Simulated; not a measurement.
**Ca: one structure**

A model phase of Ca is cubic.

Simulated powder pattern, Cu Kα, λ = 1.54184 Å (kinematic, ideal powder, no thermal factors, no anomalous dispersion; the 18 strongest lines at most, above 1 %, up to 2θ = 90°):

```tsv
2θ (°)	I/Imax (%)
18.21	100
29.95	82
35.27	52
42.86	14
46.93	21
53.17	28
56.67	15
62.22	8.3
65.42	14
70.58	11
73.59	4.8
78.52	2.6
81.43	7.1
86.24	12
89.11	8.7
```

Question: Index the lines and give the lattice centring and cell parameters.

Answer: With 1/d² = (h² + k² + l²)/a², the values of sin²θ stand in the ratios 3 : 8 : 11 : 16 : 19 : 24 : 27 : 32 : 35 : 40 : 43 : 48 : 51 : 56 : 59. Centring F, a = b = c = 8.440 Å, α = β = γ = 90.00°. Lines: 18.21° (111), 29.95° (220), 35.27° (311), 42.86° (400), 46.93° (331), 53.17° (422), 56.67° (511)+(333), 62.22° (440), 65.42° (531), 70.58° (620), 73.59° (533), 78.52° (444), 81.43° (711)+(551), 86.24° (642), 89.11° (731)+(553). The structure behind the pattern has space group Fd-3m, origin choice 1 (No. 227); the lines alone need not fix it.

Cell and atoms are relaxed ones (PBEsol, not spin-polarised, no dispersion term). These elements were put into this structure type; it need not be a real phase. Analysis: spglib and pymatgen, 0.01 Å.
